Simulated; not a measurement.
Each is relaxed and computed with PBE (plane waves, PAW). Which is the only metal?
(A) SiGe, Pmma (Si on 2e, Si on 2f, Ge on 2e, Ge on 2f)
(B) TaGe, P-6m2 (Ta on 1a, Ge on 1f)
(C) GeS2, R-3m (Ge on 3a, S on 6c)
(D) KTaO3, cubic perovskite

B, TaGe, P-6m2 (Ta on 1a, Ge on 1f). TaGe: metal; SiGe: gap 0.37 eV (indirect); KTaO3: gap 2.16 eV (indirect); GeS2: gap 0.67 eV (indirect). Constructed cells (a structure type filled with these elements, in neither database checked): TaGe, P-6m2 (Ta on 1a, Ge on 1f); GeS2, R-3m (Ge on 3a, S on 6c). Typed or built starts, not in the databases checked: SiGe, Pmma (Si on 2e, Si on 2f, Ge on 2e, Ge on 2f). Weakly bound layers, chains or molecules computed without a dispersion correction, so cells and soft constants are ill determined: GeS2, R-3m (Ge on 3a, S on 6c). Unstable at this level: KTaO3, cubic perovskite. All cells were relaxed under the symmetry of their starts (and spin orders); stability against distortions was not tested throughout. Rows with no word on spin ran without spin polarisation. Spin–orbit coupling is left out wherever it is not named.

Potentials: the later of the program's two PAW sets.
